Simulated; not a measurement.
Task: Write an input for a single-point calculation of CmAu3 with PBEsol (scalar-relativistic), a cutoff of 420 eV (density cutoff 4 times that), a Γ-centred 8×8×8 mesh and Gaussian smearing of 0.05 eV, with collinear spin, starting moments 7.00, 0.00, 0.00, 0.00 μB on the atoms in order. Forces, stress and eigenvalues are wanted, and also Löwdin populations. The structure:
```
Cm Au
1.0
     0.0000000000    3.5589998453    3.5589998453
     3.5589998453    0.0000000000    3.5589998453
     3.5589998453    3.5589998453    0.0000000000
Cm Au
1 3
Direct
  0.0000000000 0.0000000000 0.0000000000
  0.5000000000 0.5000000000 0.5000000000
  0.2500000000 0.2500000000 0.2500000000
  0.7500000000 0.7500000000 0.7500000000
```

Result: 
```yaml
crystal:
  lattice:
    - [0.0, 3.5589998453, 3.5589998453]
    - [3.5589998453, 0.0, 3.5589998453]
    - [3.5589998453, 3.5589998453, 0.0]
  atoms:
    - { symbol: Cm, position: [0.0, 0.0, 0.0], spin: 7.0 }
    - { symbol: Au, position: [0.5, 0.5, 0.5] }
    - { symbol: Au, position: [0.25, 0.25, 0.25] }
    - { symbol: Au, position: [0.75, 0.75, 0.75] }
basis:
  ecutwfc: 420
  ecutrho_ratio: 4
kpoints:
  mp_grid: { grid: [8, 8, 8] }
hamiltonian:
  xc: pbesol
scf:
  occupations: { method: gaussian, width: 0.05 }
output:
  forces: true
  stress: true
  eigenvalues: true
  populations: true
magnetization:
  spin_polarized: true
```

Run as written, it has 75 valence electrons, 1807 plane waves at Γ, 48 symmetry operations and 29 irreducible k-points; it took 12 SCF iterations in all. It took roughly 40 core-seconds on a shared host.

The start was a prototype's sites filled with these elements, not a measured cell.
